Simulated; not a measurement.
## Li started on a Si site next to Si started in the widest void in β-Si3N4, 43 atoms, charge +1

Computed with an electronic-structure code, DFT, PBEsol, PAW, plane waves.

Command:

```sh
dft run in.yaml --threads 2 --pin off --max-ram 20900MiB --runs-dir r --events-out ev --progress --plain --backend cuda --devices 0, --max-vram 18GiB
```

The input less its lattice and atoms:

```yaml
crystal:
  symmetry: { detect: false }
kpoints:
  mp_grid: { grid: [1, 1, 1], shift: [0.25, 0.25, 0.25] }
hamiltonian:
  xc: pbesol
total_charge: 1
scf:
  occupations: { method: fermi_dirac, width: 0.01 }
relax:
  f_tol: 0.03
  max_steps: 80
  escape_saddle: false
  adjacent_minimum: "off"
output:
  forces: true
  eigenvalues: true
  populations: true
  charged_corrections: { epsilon: 8 }
```

Start:

```
Si Li N
1.0
     7.62472    0.00000    0.00000
    -3.81236    6.60320    0.00000
     0.00000    0.00000    8.73130
Si Li N
18 1 24
Direct
  0.18030 0.77062 0.08237
  0.17418 0.76400 0.41442
  0.16943 0.76230 0.74887
  0.23169 0.40338 0.08379
  0.23273 0.40336 0.75378
  0.59922 0.82444 0.08129
  0.59898 0.82853 0.41587
  0.58799 0.82445 0.75011
  0.82375 0.23048 0.25238
  0.82738 0.23339 0.58479
  0.82500 0.23539 0.91764
  0.76131 0.58893 0.24792
  0.77041 0.59416 0.58550
  0.76540 0.58961 0.92166
  0.41385 0.17628 0.25000
  0.40762 0.17229 0.58071
  0.40816 0.17279 0.91491
  0.94861 0.93901 0.41307
  0.22810 0.40265 0.41776
  0.33715 0.66635 0.08088
  0.33037 0.66467 0.41361
  0.33148 0.66321 0.75033
  0.66875 0.33667 0.25127
  0.66963 0.33162 0.57927
  0.66934 0.33337 0.91654
  0.32776 0.02810 0.08379
  0.33352 0.03388 0.41534
  0.32973 0.02789 0.75162
  0.97578 0.30541 0.08166
  0.97255 0.30031 0.42090
  0.97020 0.30436 0.74791
  0.69955 0.67256 0.08819
  0.69936 0.67147 0.41867
  0.70099 0.67084 0.75149
  0.66806 0.96647 0.25131
  0.66828 0.97259 0.58492
  0.67285 0.96838 0.91821
  0.02899 0.69731 0.25194
  0.02894 0.69770 0.58560
  0.02971 0.69648 0.91441
  0.30610 0.33073 0.25215
  0.30046 0.33048 0.58127
  0.30256 0.33216 0.91663
```

Steps:

```
 step  energy less the first (eV)  largest force component (eV/Å)
start                       0.000                           7.011
    1                      -2.355                           4.223
    2                      -3.833                           1.773
    3                      -4.530                           1.534
    4                      -5.216                           1.775
    5                      -6.133                           2.477
    6                      -7.209                           2.425
    7                      -8.143                           1.688
    8                      -8.692                           0.929
    9                      -9.147                           0.986
   10                      -9.270                           3.779
   11                      -9.483                           0.925
   12                      -9.503                           1.139
   13                      -9.658                           0.574
   14                      -9.746                           0.155
   15                      -9.752                           0.046
   16                      -9.752                           0.027
```

A structure on the way, about -8.69 eV from the start:

```xyz
43
Lattice="7.6247 0.0000 0.0000 -3.8124 6.6032 0.0000 0.0000 0.0000 8.7313" Properties=species:S:1:pos:R:3 pbc="T T T"
Si   -1.5623    4.9879    0.7242
Si   -1.5976    5.0237    3.6407
Si   -1.5599    4.9886    6.5559
Si    0.1882    2.5838    0.7317
Si    0.1910    2.5792    6.5400
Si    1.3598    5.4051    0.7177
Si    1.3540    5.5169    3.6405
Si    1.3619    5.4039    6.5638
Si    5.3797    1.4974    2.1537
Si    5.3827    1.4961    5.1280
Si    5.3836    1.4980    8.0055
Si    3.5952    3.9607    2.1857
Si    3.5975    3.9549    5.0944
Si    3.5936    3.8940    8.0070
Si    2.4915    1.1093    2.1018
Si    2.4852    1.1120    5.1751
Si    2.4562    1.0908    8.0042
Si    0.3530    1.0162    3.6416
Li    0.3203    3.0357    3.6570
N     0.0301    4.2970    0.7333
N    -0.0236    4.6449    3.6228
N     0.0310    4.2958    6.5459
N     3.7892    2.2166    2.2442
N     3.7936    2.2117    5.0383
N     3.7965    2.1774    8.0063
N     2.5347    0.1181    0.7096
N     2.0893    0.2179    3.6417
N     2.5302    0.1195    6.5680
N     6.1984    1.9923    0.7220
N     6.3272    1.6879    3.6438
N     6.2017    1.9866    6.5596
N     2.7628    4.3714    0.7321
N     2.8593    4.5939    3.6424
N     2.7686    4.3758    6.5488
N     1.4129    6.3957    2.1339
N     1.3991    6.3948    5.1474
N     1.4160    6.3618    8.0068
N    -2.4364    4.6040    2.1765
N    -2.4313    4.5954    5.1035
N    -2.4423    4.6015    8.0050
N     0.8996    1.8243    2.1706
N     0.8977    1.8302    5.0895
N     1.0090    2.0638    8.0054
```

End:

```
Si Li N
1.0
     7.62472    0.00000    0.00000
    -3.81236    6.60320    0.00000
     0.00000    0.00000    8.73130
Si Li N
18 1 24
Direct
  0.16350 0.75002 0.08356
  0.16172 0.75648 0.41694
  0.16360 0.75003 0.75002
  0.22442 0.39686 0.08293
  0.22415 0.39660 0.75110
  0.58553 0.81616 0.08184
  0.59527 0.84292 0.41679
  0.58547 0.81608 0.75165
  0.82163 0.22654 0.24570
  0.82162 0.22652 0.58789
  0.81905 0.22340 0.91682
  0.75995 0.58800 0.24983
  0.75989 0.58799 0.58352
  0.75784 0.58147 0.91668
  0.40494 0.16286 0.24089
  0.40490 0.16285 0.59277
  0.39798 0.16019 0.91682
  0.14616 0.20010 0.41679
  0.40432 0.50707 0.41840
  0.32656 0.65455 0.08346
  0.34586 0.70748 0.41703
  0.32653 0.65439 0.75014
  0.66086 0.32559 0.25527
  0.66085 0.32557 0.57835
  0.65746 0.32142 0.91685
  0.32658 0.01303 0.08189
  0.27498 0.03494 0.41686
  0.32676 0.01301 0.75173
  0.96568 0.29855 0.08206
  0.95700 0.25904 0.41683
  0.96557 0.29863 0.75170
  0.68567 0.65464 0.08339
  0.69084 0.66841 0.41674
  0.68521 0.65421 0.75002
  0.67194 0.96821 0.24271
  0.67218 0.96819 0.59081
  0.66546 0.96079 0.91671
  0.01811 0.68785 0.25002
  0.01803 0.68815 0.58362
  0.01968 0.68856 0.91672
  0.28176 0.30402 0.24817
  0.28120 0.30352 0.58582
  0.28956 0.31419 0.91691
```

The run converged.

Time: 77 s of wall time on one NVIDIA H100 with 2 processor threads, on a host shared with other runs; peak host memory 1.3 GiB.

How much energy did the relaxation gain, and which atom moved most?

9.75 eV in 16 steps, from a start with small random displacements (neighbours that lie too close to an added atom are first pushed off); atom 18 (Si) moved 1.80 Å, the median atom 0.08 Å (drift of the whole cell removed).

The one k point has no symmetry partners, which can distort the end along one axis.
